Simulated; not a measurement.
Ti₂N:
```cif
data_N2Ti4
_chemical_formula_sum 'Ti4 N2'
_space_group_name_H-M_alt 'P42/mnm'
_space_group_IT_number 136
_space_group_name_Hall '-P 4n 2n'
_cell_length_a 4.90221
_cell_length_b 4.90221
_cell_length_c 3.00341
_cell_angle_alpha 90.000
_cell_angle_beta 90.000
_cell_angle_gamma 90.000
loop_
_atom_site_label
_atom_site_type_symbol
_atom_site_symmetry_multiplicity
_atom_site_Wyckoff_symbol
_atom_site_fract_x
_atom_site_fract_y
_atom_site_fract_z
_atom_site_occupancy
Ti1 Ti 4 f 0.29714 0.29714 0.00000 1
N1 N 2 a 0.00000 0.00000 0.00000 1
```

Relaxed with the unnamed program at the PBEsol level (PAW). Indices refer to the conventional cell of P4_2/mnm, a = b = 4.902 Å, c = 3.003 Å, α = β = γ = 90.00°.

Task: Simulate the powder diffraction pattern (Cu Kα, λ = 1.54184 Å; lines above 1 %) up to 2θ = 90°.

Result: Simulated powder pattern, Cu Kα, λ = 1.54184 Å (kinematic, ideal powder, no thermal factors, no anomalous dispersion; the 30 strongest lines at most, above 1 %, up to 2θ = 90°):

| 2θ (°) | d (Å) | I/Imax (%) | hkl |
|---|---|---|---|
| 25.70 | 3.466 | 12 | (110) |
| 35.04 | 2.561 | 3.8 | (101) |
| 36.66 | 2.451 | 36 | (200) |
| 39.71 | 2.270 | 100 | (111) |
| 41.18 | 2.192 | 31 | (210) |
| 51.62 | 1.771 | 14 | (211) |
| 52.82 | 1.733 | 16 | (220) |
| 61.78 | 1.502 | 8.8 | (002) |
| 61.80 | 1.501 | 2.7 | (221) |
| 64.97 | 1.435 | 19 | (301) |
| 68.06 | 1.378 | 15 | (311) |
| 69.08 | 1.360 | 2.4 | (320) |
| 74.03 | 1.280 | 8.0 | (202) |
| 76.96 | 1.239 | 7.9 | (212) |
| 76.98 | 1.239 | 7.8 | (321) |
| 77.96 | 1.226 | 1.6 | (400) |
| 80.84 | 1.189 | 9.4 | (410) |
| 83.70 | 1.155 | 2.8 | (330) |
| 85.57 | 1.135 | 6.5 | (222) |

The workflow started from a Materials Project entry (that database holds measured and hypothetical structures alike); the Crystallography Open Database files this formula in space group No. 136, but the cells were not matched. Whether it is the stable phase at ambient conditions was not checked. The PBEsol relaxation kept the symmetry of its start; of distortions, only those at the zone centre were tested. No spin polarisation was allowed.

Potentials: the later of the program's two PAW sets.
